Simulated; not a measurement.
NaF (rock salt, Fm-3m) under volume change, DFT-HSE06 with PAW potentials, scaled uniformly.

| V (Å³/atom) | E − E(relaxed) (meV/atom) | P (GPa) | gap on the k-mesh (eV) |
|---|---|---|---|
| 11.350 | [?] | [?] | [?] |
| 11.724 | [?] | [?] | [?] |
| 12.098 | 1.8 | 1.61 | 8.65 |
| 12.472 | 0.0 | 0.00 | 8.46 |
| 12.847 | 1.6 | -1.36 | 8.29 |
| 13.221 | 6.2 | -2.51 | 8.13 |
| 13.595 | 13.2 | -3.48 | 7.98 |

Task: What belongs in the gaps?

Result: 
- 11.350, E − E(relaxed) (meV/atom): 18.5
- 11.350, P (GPa): 5.78
- 11.350, gap on the k-mesh (eV): 9.06
- 11.724, E − E(relaxed) (meV/atom): 7.7
- 11.724, P (GPa): 3.52
- 11.724, gap on the k-mesh (eV): 8.85

Task: What does a third-order Birch–Murnaghan fit give for V₀, B₀ and B′?

Result: V₀ = 12.47 Å³/atom, B₀ = 49.3 GPa, B′ = 4.6.

Task: How does the gap respond to pressure near equilibrium?

Result: dE_g/d ln V ≈ -6.0 eV, so dE_g/dP = −(dE_g/d ln V)/B₀ ≈ 120 meV/GPa (for the gap sampled on this mesh).

The HSE06 relaxation kept the symmetry of its start.

Potentials: the later of the program's two PAW sets.
